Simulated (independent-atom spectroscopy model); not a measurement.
Model calculation of the specular X-ray reflectivity by Parratt recursion with Névot-Croce roughness and Henke factors; no beam divergence or background; θ is the grazing angle of incidence, not 2θ. Photon energy 8047.8 eV (λ = 1.5406 Å).

Question: A film of Nb₂O₅ lies on Si (density 2.33 g/cm³, roughness 0.97 nm). What thickness, density and surface roughness give this curve?

(θ (°), log₁₀ R): (0.080, -0.01), (0.110, -0.02), (0.140, -0.02), (0.170, -0.03), (0.200, -0.04), (0.230, -0.06), (0.260, -0.11), (0.290, -0.46), (0.320, -1.15), (0.350, -1.03), (0.380, -1.55), (0.410, -1.88), (0.440, -1.65), (0.470, -1.82), (0.500, -2.31), (0.530, -2.37), (0.560, -2.19), (0.590, -2.30), (0.620, -2.69), (0.650, -2.85), (0.680, -2.65), (0.710, -2.66), (0.740, -2.92), (0.770, -3.21), (0.800, -3.09), (0.830, -3.00), (0.860, -3.13), (0.890, -3.40), (0.920, -3.48), (0.950, -3.36), (0.980, -3.36), (1.010, -3.54), (1.040, -3.74), (1.070, -3.71), (1.100, -3.63), (1.130, -3.70), (1.160, -3.88), (1.190, -3.98), (1.220, -3.93), (1.250, -3.91), (1.280, -4.01), (1.310, -4.16), (1.340, -4.20), (1.370, -4.16), (1.400, -4.19), (1.430, -4.29), (1.460, -4.39), (1.490, -4.41), (1.520, -4.40), (1.550, -4.44)

Answer: The curve was made with thickness 30.7 nm, density 3.92 g/cm³ and roughness 0.37 nm. In a fit the fringe spacing fixes the thickness, the fringe contrast, and the critical angle where the film's is the higher one, the density, and the decay at high angle the roughness. Three successive clear minima on this grid, from 1.04° to 1.34°, give λ/(2Δsin θ) ≈ 29 nm without a refraction correction.
